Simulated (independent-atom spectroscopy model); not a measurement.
X-ray reflectivity of W / WO₃ / GaP / GaAs / SiC

Model calculation of the specular X-ray reflectivity by Parratt recursion with Névot-Croce roughness and Henke factors; no beam divergence or background; θ is the grazing angle of incidence, not 2θ. Photon energy 8047.8 eV; layers from the top.

| layer | density (g/cm³) | thickness (nm) | roughness of its top (nm) |
| --- | --- | --- | --- |
| W | 19.04 | 45.6 | 0.84 |
| WO₃ | 6.09 | 2.06 | 0.24 |
| GaP | 3.81 | 21.8 | 0.69 |
| GaAs | 4.99 | 8.96 | 0.22 |
| SiC | 3.21 | substrate | 0.99 |

```csv
θ (°),log₁₀ R
0.06,-0.01
0.07,-0.01
0.08,-0.01
0.09,-0.01
0.1,-0.01
0.11,-0.02
0.12,-0.02
0.13,-0.02
0.14,-0.02
0.15,-0.02
0.16,-0.02
0.17,-0.03
0.18,-0.03
0.19,-0.03
0.2,-0.03
0.21,-0.03
0.22,-0.04
0.23,-0.04
0.24,-0.04
0.25,-0.04
0.26,-0.04
0.27,-0.05
0.28,-0.05
0.29,-0.05
0.3,-0.05
0.31,-0.05
0.32,-0.06
0.33,-0.06
0.34,-0.06
0.35,-0.07
0.36,-0.07
0.37,-0.07
0.38,-0.08
0.39,-0.08
0.4,-0.09
0.41,-0.09
0.42,-0.09
0.43,-0.10
0.44,-0.11
0.45,-0.11
0.46,-0.12
0.47,-0.13
0.48,-0.14
0.49,-0.16
0.5,-0.17
0.51,-0.19
0.52,-0.22
0.53,-0.26
0.54,-0.32
0.55,-0.40
```

The reflectivity stays below one half from 0.54° on. Away from its ends the grid shows no minima deeper than 0.02 in log₁₀ R, and log₁₀ R is -0.4 at 0.55°.
